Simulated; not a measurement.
LuFe$_{2}$Se$_{4}$ in the program, settings compared

Run with:

```bash
dft run input.yaml --threads 1 --pin off --max-ram 2560MiB --backend cpu --events-out ev --progress --plain --runs-dir out
```

input.yaml:

```yaml
crystal:
  lattice:
    - [4.239449, 0.0, 0.0]
    - [-2.119724, 3.671474, 0.0]
    - [0.0, -2.447645, 10.3832]
  atoms:
    - { symbol: Lu, position: [0.0, 0.0, 0.0] }
    - { symbol: Fe, position: [0.21518, 0.43036, 0.64554] }
    - { symbol: Fe, position: [0.78482, 0.56964, 0.35446] }
    - { symbol: Se, position: [0.1281, 0.2562, 0.3843] }
    - { symbol: Se, position: [0.8719, 0.7438, 0.6157] }
    - { symbol: Se, position: [0.2926, 0.5852, 0.8778] }
    - { symbol: Se, position: [0.7074, 0.4148, 0.1222] }
kpoints:
  mp_grid: { grid: [5, 5, 5], shift: [0, 0, 0] }
magnetization:
  spin_polarized: true
scf:
  occupations: { method: fermi_dirac }
hamiltonian:
  pseudopotentials: { kind: paw }
  xc: lda
  hubbard:
    projectors: all-electron-ortho-atomic
    sites: [{ species: Fe, l: d, u_eff: 3.95 }]
    double_counting: amf
basis:
  ecutwfc: 420
output:
  forces: true
  stress: true
  eigenvalues: true
  write_density: true
  write_potential: true
  elf: true
  volumetric_format: npy
```

Origin of the cell: a known structure type with other elements, at an estimated volume, so it need not be a known compound.

The smearing width isn't typed, so it takes its default of 0.1 eV.

Output of this run (shortened):

```
SCF iter   1: F=—  HF=-44889.482498 eV  Δρ=1.31e-1  dr2=1.99e2  dr2_m=0.00e0  M=0.000 μB ∫|m|=0.000 μB  defer=3
SCF iter   2: F=—  HF=-44886.752010 eV  Δρ=1.89e-1  dr2=5.71e2  dr2_m=0.00e0  M=0.000 μB ∫|m|=0.000 μB  defer=27  recentre
SCF iter   3: F=—  HF=-44873.862351 eV  Δρ=4.14e-2  dr2=3.93e1  dr2_m=0.00e0  M=0.000 μB ∫|m|=0.000 μB
SCF iter   4: F=—  HF=-44870.120652 eV  Δρ=2.20e-2  dr2=1.34e1  dr2_m=0.00e0  M=0.000 μB ∫|m|=0.000 μB  defer=17
SCF iter   5: F=—  HF=-44869.190374 eV  Δρ=1.35e-2  dr2=5.15e0  dr2_m=0.00e0  M=0.000 μB ∫|m|=0.000 μB  defer=17
[… 43 lines left out …]
SCF iter  49: F=—  HF=-44871.886580 eV  Δρ=3.36e-5  dr2=6.24e-6  dr2_m=1.86e-7  M=3.275 μB ∫|m|=3.603 μB  defer=81
SCF iter  50: F=—  HF=-44871.886579 eV  Δρ=2.08e-5  dr2=6.32e-7  dr2_m=1.93e-7  M=3.275 μB ∫|m|=3.602 μB  defer=81
SCF iter  51: F=—  HF=-44871.886579 eV  Δρ=9.42e-6  dr2=2.24e-7  dr2_m=2.74e-8  M=3.275 μB ∫|m|=3.603 μB  defer=81
SCF iter  52: F=—  HF=-44871.886580 eV  Δρ=1.36e-5  dr2=6.85e-7  dr2_m=1.51e-8  M=3.275 μB ∫|m|=3.603 μB  defer=81  recentre
SCF iter  53: F=-44871.886579 eV  HF=-44871.886580 eV  Δρ=5.22e-6  dr2=6.28e-8  dr2_m=8.89e-9  M=3.275 μB ∫|m|=3.603 μB
SCF 2 converged in 5 iterations: F = -44871.886580 eV  dr2 = 5.78e-8
SCF converged after 53 iterations
Magnetization: 3.2745 μB (62.1373 up, 58.8627 down)
Absolute magnetization: 3.5873 μB (∫|ρ↑−ρ↓|, with the PAW one-centre terms)
Spin contamination: 0.3469 ħ² per cell (⟨S²⟩ above its minimum at these occupations)
Per-site moments (μB) at R_I (Å): [(0.007747, 1.137252), (1.517943, 0.994786), (1.517943, 0.994786), (-0.050193, 1.017712), (-0.050193, 1.017712), (0.001609, 0.994786), (0.001609, 0.994786)]
Free energy (F): -44871.886579 eV
Harris-Foulkes:  -44871.886580 eV  (|F-HF|=6.25e-8)
Internal energy: -44871.792915 eV  (E = F + TS)
E sigma→0 (E₀):  -44871.839747 eV
Entropy (-TS):   -0.093665 eV (-13.381 meV/atom)
Fermi energy:    9.114555 eV
--- Per-component energies (eV) ---
  E_band       = -2281.404120
  E_kinetic    = 1590.525924
  E_local      = -23194.550613  (includes V_loc(G=0)·N_el)
  E_nonlocal   = -1311.481542
  E_hartree    = 10498.227989
  E_xc         = -860.813305
  E_vxc        = -949.572243  (∫ρ·V_xc dr)
  E_hubbard    = -4.374822  (on-site DFT+U / exact-exchange correction)
  E_vhub       = -8.749649  (the Hubbard potential's part of the band-sum identity)
  E_paw        = -17059.544786  (= ΣΔE_a)
  E_vpaw       = 595.946520  (= ΣTr[D̂ρ^β])
  E_aug_tail   = -0.000638  (compensation charges beyond the density's cutoff)
  E_ewald      = -14541.772276
  E_core_change = 11.991155  (= ΣΔE_core)
  E_smearing   = -0.093665  (= −TS)
[… 7 lines left out …]
  atom   4  Se     0.000000     0.000000     0.880172
  atom   5  Se    -0.000000    -0.000000    -0.880172
  atom   6  Se    -0.000000    -0.000000    -1.019964
  atom   7  Se     0.000000     0.000000     1.019964
  max |Σ_I F_I| component: 2.22e-16 eV/Å
--- Stress (GPa, compression-positive) ---
       -4.198035      -0.000000      -0.000000
       -0.000000      -4.198035      -0.000000
       -0.000000      -0.000000      -5.279331
  P = ⅓ Tr σ = -4.5585 GPa (-45.585 kbar)
Occupation matrices written to <dir>
```

The same input was run again with these changes:

1. `hamiltonian.xc` lda → rpbe; `scf.mixing.algorithm` default → anderson; `scf.mixing.beta` default → 0.9; `scf.mixing.ndim` default → 8; `scf.occupations.method` fermi_dirac → methfessel_paxton; `scf.occupations.width` default → 0.05
2. `scf.n_extra_bands` default → 4; `scf.algorithm` default → direct_min

```
 run          end  SCF iterations  P (GPa)  max force component (eV/Å)  moment (μB)  ΔE(σ→0) (meV/atom)
base    converged              58    -4.56                       1.020         3.27                   0
   1    converged             136     4.38                       1.219         3.15                   –
   2  cut by time              20        –                           –            –                   –
```

Energies are compared only where functional, datasets, charge and starting cell are the same.

Caveats of the base run: no spin-orbit coupling, though heavy elements are present; one start, so the magnetic state may not be the lowest; spin is on but no moment was typed; the k mesh is coarse if the cell is a metal.

Run 1: forces of this functional can be a tenth off on datasets made under PBE.

Time of the base run: 4 min on 1 thread of Intel(R) Xeon(R) Platinum 8259CL CPU @ 2.50GHz (Skylake/Cascade Lake), on a shared host, peak memory 1.2 GiB, from the program's own first density.
